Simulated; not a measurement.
A starting guess for CsI:

```xyz
2
Lattice="4.5667 0.0000 0.0000 0.0000 4.5667 0.0000 0.0000 0.0000 4.5667" Properties=species:S:1:pos:R:3 pbc="T T T"
Cs     0.0000     0.0000     0.0000
I      2.2833     2.2833     2.2833
```

### Question
What pressure does plane-wave PAW PBEsol find here?

### Answer
-0.5 GPa.

### Question
Cell and atoms are relaxed under the start's symmetry. What changes?

### Answer
The volume shrinks by 4.1 % and the energy changes by -3 meV/atom; space group Pm-3m. Structure at the end of this first relaxation, on a coarse k-mesh:
```xyz
2
Lattice="4.5038 0.0000 0.0000 0.0000 4.5038 0.0000 0.0000 0.0000 4.5038" Properties=species:S:1:pos:R:3 pbc="T T T"
Cs     0.0000     0.0000     0.0000
I      2.2519     2.2519     2.2519
```

Symmetry was held in the PBEsol relaxation. Scalar-relativistic: spin–orbit coupling is off unless named, which matters more the heavier the elements.

Potentials: the later of the program's two PAW sets.
